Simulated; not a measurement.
BeS in space group Pnma (No. 62; Be on 4c, S on 4c) at seven volumes, the unnamed program at the r²SCAN+D4 level (PAW), shape and atoms relaxed at each. One row is withheld.

```tsv
V (Å³/atom)	P (GPa)	gap on the k-mesh (eV)
14.012	5.92	3.72
14.474	3.50	3.89
14.936	1.54	4.06
15.398	0.00	4.22
15.860	-1.24	4.37
16.322	-2.26	4.49
16.784	?	?
```

Problem. Fit the shown pressures and predict the withheld one.

Solution. P = (3/2)B₀(x^(7/2) − x^(5/2))[1 + (3/4)(B′ − 4)(x − 1)] with x = (V₀/V)^(2/3). Least squares on the six rows gives V₀ = 15.396 Å³/atom, B₀ = 46.5 GPa, B′ = 6.44. At V = 16.784, x = 0.9441 and P = -3.03 GPa. The run itself gave -3.27 GPa.

Problem. Do the same for the gap.

Solution. A parabola in y = ln(V/V₀) gives E_g = 4.22 + (5.0)y + (-4)y² eV; at y = 0.0863 that is 4.62 eV. The run gave 4.54 eV, so the parabola overshoots outside the range it was fitted on. Higher-order terms or a move of the band edges to other bands or points could cause this; the gaps alone do not tell which.

The start of the workflow was typed in or built on a structure type; neither database checked (COD, Materials Project) lists it. COD files the formula under space group No. 216, so this cell is another polymorph or a model. Whether it is the stable phase at ambient conditions was not checked. The cell was relaxed with r²SCAN+D4 under the symmetry of its start; its stability against distortions is not shown here. The volume moved by 24 % from the start of the relaxation.

Potentials: the later of the program's two PAW sets.
